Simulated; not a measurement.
CaCu₅:
Space group P6/mmm (No. 191); a = b = 5.124 Å, c = 4.046 Å, α = β = 90.00°, γ = 120.00°

```
atom  site  symmetry       x       y       z
----  ----  --------  ------  ------  ------
Ca      1a     6/mmm  0.0000  0.0000  0.0000
Cu      2c      -6m2  0.3333  0.6667  0.0000
Cu      3g       mmm  0.5000  0.5000  0.5000
```

Relaxed with PBE.

Question: Decompose the optical modes at the zone centre into irreducible representations, and say which are infrared and Raman allowed.

Answer: Point group 6/mmm: Γ_opt = 2A2u + B1g + B1u + B2u + 3E1u + E2g + E2u. Infrared: A2u, E1u. Raman: E2g.

Question: Assign frequencies (DFPT, the unnamed program at the PBE level (PAW)).

Answer: A2u 98, B1u 106, E2g 126, E1u 129, E1u 163, E2u 165, B1g 194, E1u 211, B2u 239, A2u 250 cm⁻¹.

Subscripts of B labels follow the axes of the standard setting.

The first step of the workflow began from a Materials Project structure, measured or hypothetical; the Crystallography Open Database copy checked does not list it. Its standing as an ambient phase is unchecked. Symmetry was held in the PBE relaxation; of distortions, only those at the zone centre were tested. No spin polarisation was allowed. As this level gives no gap, phonon frequencies hold no LO–TO term and depend on the k-mesh and smearing (Fermi–Dirac, 0.1 eV here). Axis ratios of metals converge slowly with the k-mesh, so a and c are less sure than the volume.

Potentials: the later of the program's two PAW sets.
